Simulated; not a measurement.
NbAs (NbAs type, space group I4_1md)

```
CELL_PARAMETERS angstrom
     -1.73679     1.73679     5.87436
      1.73679    -1.73679     5.87436
      1.73679     1.73679    -5.87436
ATOMIC_POSITIONS crystal
  Nb 0.99889 0.99889 0.00000
  Nb 0.74889 0.24889 0.50000
  As 0.41711 0.41711 0.00000
  As 0.16711 0.66711 0.50000
```

Grid over V/V₀ and (c/a)/(c/a)₀, subscript 0 meaning the relaxed cell; the conventional c axis lies along z; no internal relaxation.

Computed with PBE (plane waves to 420 eV, PAW, scalar-relativistic). k mesh 19×19×19 (Γ-centred), Fermi-Dirac smearing 0.05 eV. E stands for the smeared free energy. As the atoms are clamped, bonds stretch with the cell, which overstates energies and stresses. With partly filled bands, the response to shear is sensitive to the k mesh, so small differences along c/a are uncertain. At this level the bands of NbAs touch or barely overlap. NbAs is run without spin polarisation. NbAs was relaxed with its symmetry unable to fall. Relaxed NbAs has the space group of a phase filed in the COD or a table of measured cells, and wasn't matched to it further. The last digit holds for this mesh only.

Changes of ΔE (meV/atom) from the point V/V₀ = 1.000, (c/a)/(c/a)₀ = 1.000 when one coordinate moves alone (two changes are said to add if the coupling is within 5 % of the smaller one, nearly so within 20 %):

```tsv
point	change
V/V₀ = 1.000, (c/a)/(c/a)₀ = 0.960	10.1
V/V₀ = 1.000, (c/a)/(c/a)₀ = 0.980	2.5
V/V₀ = 0.920, (c/a)/(c/a)₀ = 1.000	67.3
V/V₀ = 0.960, (c/a)/(c/a)₀ = 1.000	15.6
V/V₀ = 1.040, (c/a)/(c/a)₀ = 1.000	13.5
V/V₀ = 1.080, (c/a)/(c/a)₀ = 1.000	50.3
V/V₀ = 1.000, (c/a)/(c/a)₀ = 1.020	2.4
V/V₀ = 1.000, (c/a)/(c/a)₀ = 1.040	9.2
```

Question: Do the two effects add at V/V₀ = 0.960, (c/a)/(c/a)₀ = 0.960? Give the computed change.

Answer: The sum of the single changes is 15.6 + (10.1) = 25.7; the calculation gives 23.3, so the coupling contributes -2.4 (over 20 % of the smaller single change, not additive).

(Under strain, the slope of the energy per volume gives the stress and its curvature an elastic modulus.)
